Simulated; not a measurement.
ZnSnP₂ (chalcopyrite)

```
ZnSnP2
1.0
   -2.81093     2.81093     5.64086
    2.81093    -2.81093     5.64086
    2.81093     2.81093    -5.64086
Zn Sn P
2 2 4
Cartesian
  0.00000   2.81093   2.82043
  0.00000   0.00000   0.00000
  2.81093   0.00000   2.82043
  0.00000   0.00000   5.64086
  1.40546   1.26771  -1.41022
  1.40546   1.54322   4.23065
  1.54322  -1.40546   7.05108
  1.26771   4.21639   1.41022
```

The slice is a (100) plane (indices of the conventional cell) through the point (0.875, 0.350, 0.976) (fractional), spanned by u = [101] and v = [110] in vectors of this cell: u (5.62 Å) and v (11.28 Å, at 90° to u). It covers one period; positions are fractions (u, v).

The numbers are results of PBEsol (plane waves to 420 eV, PAW, scalar-relativistic), not measurements. k mesh 8×8×8. Near the nuclei the fields are pseudised (PAW); where an atom keeps semicore shells as valence, they peak there. Relaxed ZnSnP2 has the space group of a phase filed in the COD or a table of measured cells, and wasn't matched to it further. The PAW data are the program's earlier set. ZnSnP2 was relaxed with its symmetry unable to fall.

**Question.** Predict the map of the density of the highest valence band (whole band, smooth part) on the slice.

**Answer.** 
```
v \ u   0.00   0.14   0.29   0.43   0.57   0.71   0.86
-----  -----  -----  -----  -----  -----  -----  -----
0.96   0.035  0.065  0.009  0.001  0.000  0.005  0.026
0.86   0.006  0.006  0.008  0.022  0.016  0.004  0.002
0.75   0.000  0.001  0.018  0.019  0.030  0.012  0.001
0.64   0.006  0.005  0.005  0.016  0.015  0.006  0.004
0.54   0.037  0.052  0.007  0.001  0.001  0.005  0.027
0.43   0.043  0.015  0.003  0.001  0.001  0.005  0.034
0.32   0.002  0.002  0.010  0.031  0.035  0.009  0.001
0.21   0.000  0.001  0.011  0.042  0.057  0.018  0.001
0.11   0.021  0.006  0.002  0.005  0.007  0.006  0.018
0.00   0.000  0.052  0.007  0.000  0.000  0.007  0.052
```

Values: density of the highest valence band (whole band, smooth part) in e/Å³.
